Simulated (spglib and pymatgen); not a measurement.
```cif
data_S20Zn20
_chemical_formula_sum 'Zn20 S20'
_space_group_name_H-M_alt 'P3m1'
_space_group_IT_number 156
_space_group_name_Hall 'P 3 -2"'
_cell_length_a 3.80656
_cell_length_b 3.80656
_cell_length_c 62.31713
_cell_angle_alpha 90.000
_cell_angle_beta 90.000
_cell_angle_gamma 120.000
loop_
_atom_site_label
_atom_site_type_symbol
_atom_site_symmetry_multiplicity
_atom_site_Wyckoff_symbol
_atom_site_fract_x
_atom_site_fract_y
_atom_site_fract_z
_atom_site_occupancy
Zn1 Zn 1 a 0.00000 0.00000 0.40000 1
Zn2 Zn 1 b 0.33333 0.66667 0.45000 1
Zn3 Zn 1 b 0.33333 0.66667 0.35000 1
Zn4 Zn 1 b 0.33333 0.66667 0.20000 1
Zn5 Zn 1 c 0.66667 0.33333 0.80000 1
Zn6 Zn 1 c 0.66667 0.33333 0.65000 1
Zn7 Zn 1 a 0.00000 0.00000 0.60000 1
Zn8 Zn 1 c 0.66667 0.33333 0.95000 1
Zn9 Zn 1 c 0.66667 0.33333 0.10000 1
Zn10 Zn 1 a 0.00000 0.00000 0.90000 1
Zn11 Zn 1 b 0.33333 0.66667 0.55010 1
Zn12 Zn 1 c 0.66667 0.33333 0.30000 1
Zn13 Zn 1 a 0.00000 0.00000 0.00010 1
Zn14 Zn 1 b 0.33333 0.66667 0.05000 1
Zn15 Zn 1 a 0.00000 0.00000 0.15000 1
Zn16 Zn 1 b 0.33333 0.66667 0.85010 1
Zn17 Zn 1 a 0.00000 0.00000 0.25000 1
Zn18 Zn 1 a 0.00000 0.00000 0.70000 1
Zn19 Zn 1 c 0.66667 0.33333 0.50000 1
Zn20 Zn 1 b 0.33333 0.66667 0.75000 1
S1 S 1 a 0.00000 0.00000 0.63740 1
S2 S 1 b 0.33333 0.66667 0.88750 1
S3 S 1 c 0.66667 0.33333 0.83750 1
S4 S 1 a 0.00000 0.00000 0.03750 1
S5 S 1 a 0.00000 0.00000 0.43750 1
S6 S 1 b 0.33333 0.66667 0.08750 1
S7 S 1 b 0.33333 0.66667 0.23750 1
S8 S 1 a 0.00000 0.00000 0.73750 1
S9 S 1 a 0.00000 0.00000 0.28750 1
S10 S 1 c 0.66667 0.33333 0.68750 1
S11 S 1 c 0.66667 0.33333 0.98750 1
S12 S 1 c 0.66667 0.33333 0.53750 1
S13 S 1 c 0.66667 0.33333 0.33750 1
S14 S 1 b 0.33333 0.66667 0.58750 1
S15 S 1 b 0.33333 0.66667 0.48740 1
S16 S 1 b 0.33333 0.66667 0.38740 1
S17 S 1 c 0.66667 0.33333 0.13750 1
S18 S 1 b 0.33333 0.66667 0.78740 1
S19 S 1 a 0.00000 0.00000 0.93740 1
S20 S 1 a 0.00000 0.00000 0.18740 1
```

**Question.** List the strongest reflections for Ag Kα radiation (λ = 0.560885 Å).

**Answer.** Simulated powder pattern, Ag Kα, λ = 0.560885 Å (kinematic, ideal powder, no thermal factors, no anomalous dispersion; the 30 strongest lines at most, above 1 %, up to 2θ = 30°):

```
2θ (°)  d (Å)  I/Imax (%)                      hkl
------  -----  ----------  -----------------------
9.88    3.256          18    (1 0 -1 3)+(0 1 -1 3)
9.98    3.225          21    (0 1 -1 4)+(1 0 -1 4)
10.10   3.187          14    (1 0 -1 5)+(0 1 -1 5)
10.24   3.142          57    (1 0 -1 6)+(0 1 -1 6)
10.33   3.116          73               (0 0 0 20)
10.41   3.091          42    (0 1 -1 7)+(1 0 -1 7)
10.60   3.036          18    (1 0 -1 8)+(0 1 -1 8)
10.81   2.976          17    (1 0 -1 9)+(0 1 -1 9)
11.05   2.914          24  (0 1 -1 10)+(1 0 -1 10)
11.30   2.849         8.7  (0 1 -1 11)+(1 0 -1 11)
11.85   2.716         7.7  (1 0 -1 13)+(0 1 -1 13)
12.15   2.649         8.0  (0 1 -1 14)+(1 0 -1 14)
16.64   1.939          24  (1 0 -1 26)+(0 1 -1 26)
16.95   1.903         100               (1 1 -2 0)
17.06   1.891          20  (0 1 -1 27)+(1 0 -1 27)
17.49   1.845          10  (1 0 -1 28)+(0 1 -1 28)
17.92   1.800          12  (1 0 -1 29)+(0 1 -1 29)
18.36   1.757          20  (0 1 -1 30)+(1 0 -1 30)
18.81   1.716         8.4  (0 1 -1 31)+(1 0 -1 31)
19.71   1.639         8.0  (1 0 -1 33)+(0 1 -1 33)
19.84   1.628         9.0    (0 2 -2 6)+(2 0 -2 6)
19.89   1.624          71              (1 1 -2 20)
19.93   1.621         7.0    (2 0 -2 7)+(0 2 -2 7)
23.83   1.358         7.8  (0 2 -2 26)+(2 0 -2 26)
24.14   1.341         7.0  (2 0 -2 27)+(0 2 -2 27)
25.09   1.291         7.4  (2 0 -2 30)+(0 2 -2 30)
26.20   1.237         7.3    (2 1 -3 6)+(1 2 -3 6)
29.39   1.106         7.7  (2 1 -3 26)+(1 2 -3 26)
29.57   1.099          17               (3 0 -3 0)
29.64   1.096         6.9  (1 2 -3 27)+(2 1 -3 27)
```

The structure is the DFT-relaxed one (GGA, GGA+U or r2SCAN) of Materials Project entry mp-556207. Worked out with spglib and pymatgen to 0.01 Å.
